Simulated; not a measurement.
**Elastic constants of TiRe (Pm-3m), step by step**

```
Ti Re
1.0
     3.08376    0.00000    0.00000
     0.00000    3.08376    0.00000
     0.00000    0.00000    3.08376
Ti Re
1 1
Direct
  0.50000 0.50000 0.50000
  0.00000 0.00000 0.00000
```

The conventional cell has a = 3.084 Å, b = 3.084 Å, c = 3.084 Å, α = 90.00°, β = 90.00°, γ = 90.00°. Ti (atom 1) is surrounded by 8 Re at 2.67 Å. Around Re (atom 2) lie 8 Ti at 2.67 Å.

Computed, not measured; unless marked otherwise by PBEsol, PAW on the program's default frozen-core files (fitted under PBE), scalar-relativistic. k mesh 16×16×16, Fermi-Dirac smearing of 0.080 eV, cutoff 420 eV. The cell was relaxed by PAW under this functional.

The cell is cubic and carries a residual pressure of 0.03 GPa at this level. Each strain component that symmetry leaves independent is applied at ±0.008, the ions relax wherever a strain frees them, and the stress (tension positive, GPa) is read. Shears are engineering strains, γ = 2ε.

```csv
strain,size,σxx,σyy,σzz,σyz,σxz,σxy
xx,-0.008,-3.1302,-1.4936,-1.4936,0.0000,0.0000,0.0000
xx,+0.008,2.8729,1.3728,1.3728,0.0000,0.0000,0.0000
yz,-0.008,-0.0362,-0.0491,-0.0491,-0.5981,0.0000,0.0000
yz,+0.008,-0.0362,-0.0491,-0.0491,0.5981,0.0000,0.0000
```

A central difference gives one constant, for example C11 ≈ (2.8729 − (-3.1302))/(0.016) = 375.2 GPa; the program then imposes the crystal's symmetry on the whole matrix.

Problem. What are the independent elastic constants?

Solution. C11 = 375.2, C12 = 179.2, C44 = 74.8 GPa.

Problem. Do they meet the Born conditions?

Solution. C11 − C12 = 196.0, C11 + 2C12 = 733.5 and C44 = 74.8 GPa must all be positive, so the crystal is elastically stable; that says nothing yet of its phonons.

Problem. What moduli does a random aggregate of grains have?

Solution. B = (C11 + 2C12)/3 = 244.5 GPa. G_V = (C11 − C12 + 3C44)/5 = 84.1 and G_R = 5(C11 − C12)C44/(4C44 + 3(C11 − C12)) = 82.6, so G_H = 83.3 GPa. Then E = 9BG/(3B + G) = 224.5 GPa, ν = (3B − 2G)/(6B + 2G) = 0.347 and B/G = 2.93, on the ductile side of Pugh's 1.75 (a rule of thumb).

Problem. With the density of 13.255 g/cm³, how fast does sound travel, and what Debye temperature follows?

Solution. 

```
direction  slow (m/s)  middle (m/s)  fast (m/s)
    [100]        2375          2375        5320
    [110]        2375          2719        5153
    [111]        2610          2610        5096
```

The mean of v⁻³ over directions and branches gives v_m = 2814 m/s and θ_D = (ħ/k_B) v_m (6π²n)^(1/3) = 342 K, n being atoms per volume. Young's modulus spans 204 to 259 GPa over directions, and the universal anisotropy index is 0.09.

Problem. What happens at 2 GPa (cell relaxed there)?

Solution. The volume falls to 0.9922 of its value, and C11 = 386.9, C12 = 185.2, C44 = 77.5 GPa (slopes of the stress), in this structure whether or not another phase takes over.

Keep in mind: frozen-core PAW files fitted under PBE, their cores solved anew for the functional of the run; responses of metals move with mesh and smearing; no spin-orbit coupling on heavy atoms.

Run times: of two timed runs behind this (PBEsol elastic-constant; inputs of 2 atoms), the shorter took 48 s of wall time and the longer 49 s, on one thread of Intel Xeon Platinum 8488C (Sapphire Rapids). Launch command: `dft run input.yaml --threads 1 --pin off --max-ram 2048MiB --backend cpu --events-out ev --progress --plain --runs-dir out`. The hosts were shared with other jobs. The program was a development build.
